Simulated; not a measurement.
With PBEsol in a plane-wave PAW code, TaAl in the CsCl type structure (Pm-3m) relaxes to a = 3.196 Å. Al has 8 nearest neighbours from 2.77 Å (cubic). Against the elements it lies at 0.099 eV/atom, with no fitted shifts.

Electronic character: metallic (no gap). Gap from PBEsol with spin–orbit coupling: none (metallic).

The bulk modulus is 161 GPa. The relaxed-ion elastic constants in GPa are C11 = 2.1, C12 = 242, C44 = 54.4. The highest mode at Γ lies at 296 cm⁻¹.

The start of the workflow was typed in or built on a structure type; neither database checked (COD, Materials Project) lists it. Its standing as an ambient phase is unchecked. Symmetry was held in the PBEsol relaxation. At this level the phase is mechanically unstable. No spin polarisation was allowed. As this level gives no gap, shear constants depend on the k-mesh and smearing (Fermi–Dirac, 0.1 eV here). As this level gives no gap, phonon frequencies hold no LO–TO term and depend on the k-mesh and smearing (Fermi–Dirac, 0.1 eV here). The references are the lowest solids computed at this level, not always the standard phases. Scalar-relativistic: spin–orbit coupling is off unless named, which matters more the heavier the elements.

Potentials: the earlier of the program's two PAW sets. The files were generated under PBE; for other functionals the program regenerates the frozen cores, and for LDA and PBEsol the local potential too.
